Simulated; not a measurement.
CaAs2Ru2:
```cif
data_As4Ca2Ru4
_chemical_formula_sum 'Ca2 As4 Ru4'
_space_group_name_H-M_alt 'I4/mmm'
_space_group_IT_number 139
_space_group_name_Hall '-I 4 2'
_cell_length_a 4.21052
_cell_length_b 4.21052
_cell_length_c 10.40395
_cell_angle_alpha 90.000
_cell_angle_beta 90.000
_cell_angle_gamma 90.000
loop_
_atom_site_label
_atom_site_type_symbol
_atom_site_symmetry_multiplicity
_atom_site_Wyckoff_symbol
_atom_site_fract_x
_atom_site_fract_y
_atom_site_fract_z
_atom_site_occupancy
Ca1 Ca 2 a 0.00000 0.00000 0.00000 1
As1 As 4 e 0.00000 0.00000 0.36701 1
Ru1 Ru 4 d 0.00000 0.50000 0.25000 1
```
(The calculation used a cell of 5 atoms; values per cell refer to that cell.)

Relaxed at zero pressure with plane-wave PAW PBE.

Q: The volume is raised by 6 % and shape and atoms relax at that volume. What pressure results, and how do the axes share the change?

A: -4.2 GPa; a 0.9 %, b 0.9 %, c 4.0 %; the energy rises by 16 meV/atom.

Q: Give the new structure.

A: 
Space group I4/mmm (No. 139); a = b = 4.2500 Å, c = 10.8242 Å, α = β = γ = 90.00°

```tsv
atom	site	symmetry	x	y	z
Ca	2a	4/mmm	0.0000	0.0000	0.0000
As	4e	4mm	0.0000	0.0000	0.3626
Ru	4d	-4m2	0.0000	0.5000	0.2500
```

The phase is kept; no other phase was compared at this pressure.

The first step of the workflow began from a Materials Project structure, measured or hypothetical; the Crystallography Open Database copy checked does not list it. Its standing as an ambient phase is unchecked. The PBE relaxation kept the symmetry of its start; of distortions, only those at the zone centre were tested. The run is not spin-polarised.

Potentials: the later of the program's two PAW sets.
